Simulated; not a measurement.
TePd (NiAs type, space group No. 194), DFT-PBE with PAW potentials, all energies at zero smearing, with the estimated change up to a 700 eV cutoff added, with one set of potentials and settings (totals compare only within such a set). Cell of 4 atoms (2 Te, 2 Pd): -27907.027 eV.

| element | reference phase | E (eV/atom) |
|---|---|---|
| Te | P3_221, 3 atoms in the cell | -6979.9590 |
| Pd | Fm-3m, 1 atoms in the cell | -6972.8544 |

Formation energy per atom, worked out: (-27907.027 − 2×(-6979.9590) − 2×(-6972.8544))/4 = -0.350 eV/atom (-34 kJ per mol of atoms), at 0 K, without zero-point energy or fitted corrections.

Space group P6_3/mmc (NiAs type). The workflow started from a Materials Project entry (that database holds measured and hypothetical structures alike); the Crystallography Open Database files this formula in space group No. 194, but the cells were not matched. Whether it is the stable phase at ambient conditions was not checked. The cell was relaxed with PBE under the symmetry of its start; whether a distortion lowers the energy is not shown. No spin polarisation was allowed. The references are the lowest solids computed at this level, not always the standard phases. Scalar-relativistic: spin–orbit coupling is off unless named, which matters more the heavier the elements.

Potentials: the later of the program's two PAW sets.
